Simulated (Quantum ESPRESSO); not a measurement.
AlSi2Ge4As (made-up cell) (calculated)

Computed with Quantum ESPRESSO 7.5. Calculation on a made-up crystal cell, not a measurement: periodic Kohn-Sham density functional theory in plane waves with PseudoDojo standard norm-conserving scalar-relativistic pseudopotentials, each functional with its own files (v0.5 for PBE, v0.4.1 for LDA and PBEsol), no spin polarisation, no spin-orbit coupling, atoms not relaxed, stress positive in tension, energies less a fixed whole-eV offset for each atom's element; levels are Kohn-Sham levels at fractions of this cell's reciprocal vectors, counted from the reference band (half the neutral cell's valence electrons, rounded up) at Gamma; error bars cover cutoff and k-mesh only, not smearing or the files; added strain carries the atoms with the cell, and shear is the tensor component; each bar is the largest change over components, and at least 0.002 eV, 0.002 eV per angstrom or 0.02 GPa; energies are for the whole cell, and the offsets were chosen from early runs and are not element reference energies.

Entry: AlSi2Ge4As (made-up cell)

```
AlSi2Ge4As
1.0
      5.4884     0.0000     0.0000
      0.0000     5.4884     0.0000
      0.0000     0.0000     5.4884
Si Ge Al Ge Si As
1 1 1 3 1 1
Direct
  -0.00246 -0.00426 -0.00516
  0.00419 0.49805 0.49348
  0.49792 0.01152 0.49209
  0.50623 0.51447 0.01647
  0.22256 0.24552 0.23785
  0.26080 0.74592 0.74493
  0.74422 0.25027 0.74495
  0.73885 0.74871 0.23916
```

- lattice type: zincblende/diamond
- functional: pbe
- cutoff: 1143 eV
- fermi dirac smearing: 0.1 eV
- scf tolerance: 1e-07 eV
- electrons removed: 0
- k mesh: 6 x 6 x 6, shifted by half a step
- free energy less offsets: 0.4541 eV
- smearing term minus ts: -0.01755 eV
- scf iterations: 10
- pressure: 10.42 GPa
- stress xx: -10.38 GPa
- stress yy: -10.43 GPa
- stress zz: -10.45 GPa
- stress yz: -3.264 GPa
- stress xz: -3.04 GPa
- stress xy: -2.804 GPa
- error bar energy: 0.002552 eV
- error bar stress: 0.02 GPa
- error bar force: 0.00332 eV/Å
- error bars from: tighter rerun of this cell

Atoms:
```tsv
atoms element	atom site	atom energy offset (eV)
Si	1	-115
Ge	2	-2430
Al	3	-64
Ge	4	-2430
Ge	5	-2430
Ge	6	-2430
Si	7	-115
As	8	-2887
```

Forces:
```tsv
site	x (eV/Å)	y (eV/Å)	z (eV/Å)
1	-0.4989	-0.06091	-1.627
2	-0.7124	-0.1033	1.084
3	-0.5228	0.2334	0.07057
4	-1.653	-3.011	-2.371
5	1.454	-0.1777	0.1455
6	-0.3657	0.8677	0.1244
7	0.3863	0.2423	0.7636
8	1.913	2.01	1.81
```
